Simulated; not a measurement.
Relaxing a structure of ZrN

The start is a generated trial cell of ZrN in the rocksalt structure type. A full variable-cell relaxation at zero pressure is run with PBE (plane waves to 420 eV, PAW, scalar-relativistic). The first steps use a coarse 9×9×9 k-mesh.

Starting cell:
```yaml
crystal:
  lattice:
    - [0.00000, 2.22906, 2.22906]
    - [2.22906, 0.00000, 2.22906]
    - [2.22906, 2.22906, 0.00000]
  atoms:
    - { symbol: N, position: [0.00000, 0.00000, 0.00000] }
    - { symbol: Zr, position: [0.50000, 0.50000, 0.50000] }
```

### Question
How large is the pressure on the unrelaxed cell, and of which sign?

### Answer
+27 GPa (positive: the cell is compressed).

### Question
How much energy is released per atom?

### Answer
0.08 eV/atom.

### Question
Is the relaxed structure metallic? Give its gap.

### Answer
No gap (metallic).

### Question
Give the final cell and atomic positions.

### Answer

Space group Fm-3m (No. 225); a = b = c = 4.5951 Å, α = β = γ = 90.00°

```tsv
atom	site	symmetry	x	y	z
N	4a	m-3m	0.0000	0.0000	0.0000
Zr	4b	m-3m	0.5000	0.5000	0.5000
```
(The calculation used a cell of 2 atoms; values per cell refer to that cell.)

The space group stays Fm-3m (No. 225) (the run could not lower it); the end is rock salt type, with 2 atoms in the primitive cell. Final values are on a 17×17×17 k-mesh of the relaxed cell. No spin polarisation in the result. The relaxed primitive cell holds an odd number of electrons. A magnetic state may lie lower.

The run could not lose the symmetry of its start.

All atoms sit on sites fixed by symmetry, so only the cell could relax.
